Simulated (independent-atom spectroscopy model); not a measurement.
# X-ray reflectivity of ZrO₂ / Ti / Ga₂O₃ / La / Si

Model calculation of the specular X-ray reflectivity by Parratt recursion with Névot-Croce roughness and Henke factors; no beam divergence or background; θ is the grazing angle of incidence, not 2θ. Photon energy 8047.8 eV; layers from the top.

```csv
layer,density (g/cm³),thickness (nm),roughness of its top (nm)
ZrO₂,4.95,18.8,0.5
Ti,4.04,4.9,0.43
Ga₂O₃,5.59,3.41,0.87
La,6.08,4.89,0.23
Si,2.33,substrate,0.8
```

(θ (°), log₁₀ R): (0.080, -0.01), (0.110, -0.01), (0.140, -0.02), (0.170, -0.02), (0.200, -0.03), (0.230, -0.04), (0.260, -0.06), (0.290, -0.11), (0.320, -0.49), (0.350, -0.73), (0.380, -0.86), (0.410, -2.94), (0.440, -1.29), (0.470, -1.14), (0.500, -1.55), (0.530, -3.10), (0.560, -2.22), (0.590, -1.98), (0.620, -2.20), (0.650, -2.48), (0.680, -2.47), (0.710, -2.62), (0.740, -3.10), (0.770, -3.03), (0.800, -2.70), (0.830, -2.74), (0.860, -3.13), (0.890, -3.46), (0.920, -3.10), (0.950, -3.03), (0.980, -3.36), (1.010, -4.09), (1.040, -3.53), (1.070, -3.23), (1.100, -3.31), (1.130, -3.75), (1.160, -4.17), (1.190, -3.78), (1.220, -3.69), (1.250, -3.97), (1.280, -4.42), (1.310, -4.02), (1.340, -3.76), (1.370, -3.82), (1.400, -4.22), (1.430, -5.05), (1.460, -4.55), (1.490, -4.19), (1.520, -4.16), (1.550, -4.31), (1.580, -4.54), (1.610, -4.77), (1.640, -4.92), (1.670, -4.85), (1.700, -4.69), (1.730, -4.66), (1.760, -4.81), (1.790, -5.06), (1.820, -5.05), (1.850, -4.89)

The reflectivity stays below one half from 0.32° on. Away from its ends the grid shows 10 minima deeper than 0.02 in log₁₀ R, and log₁₀ R is -4.9 at 1.85°.
